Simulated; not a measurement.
Consider the following.

FePt:
```cif
data_FePt
_chemical_formula_sum 'Fe1 Pt1'
_space_group_name_H-M_alt 'P 1'
_space_group_IT_number 1
_cell_length_a 2.73023
_cell_length_b 2.73023
_cell_length_c 3.73032
_cell_angle_alpha 90.000
_cell_angle_beta 90.000
_cell_angle_gamma 90.000
loop_
_space_group_symop_operation_xyz
  'x, y, z'
loop_
_atom_site_label
_atom_site_type_symbol
_atom_site_fract_x
_atom_site_fract_y
_atom_site_fract_z
_atom_site_occupancy
Fe1 Fe 0.00000 0.00000 0.00000 1
Pt1 Pt 0.50000 0.50000 0.50000 1
```
The run is spin-polarised.

This is the r²SCAN-relaxed structure.

### Question
All from r²SCAN (plane waves, PAW), unless another level is named. Predict the magnetic order.

### Answer
ferromagnetic.

### Question
Predict the Bader charges.

### Answer
Fe +0.77, Pt -0.77 e.

Space group P4/mmm (L1₀ or tetragonal B2). The r²SCAN relaxation kept the symmetry of its start. Magnetic state: ferromagnetic, chosen from 5 collinear starts compared on coarse meshes (ties went to the first, and starts can fall back to one state), not a proven ground state. Textbook magnetic order: ferromagnetic. Other orbital occupations within this spin state were not tried. For itinerant 3d metals, meta-GGAs of the SCAN family and hybrids are commonly reported to give too large moments. Spin–orbit coupling is left out wherever it is not named.

Potentials: the earlier of the program's two PAW sets. The files were generated under PBE; for other functionals the program regenerates the frozen cores, and for LDA and PBEsol the local potential too.
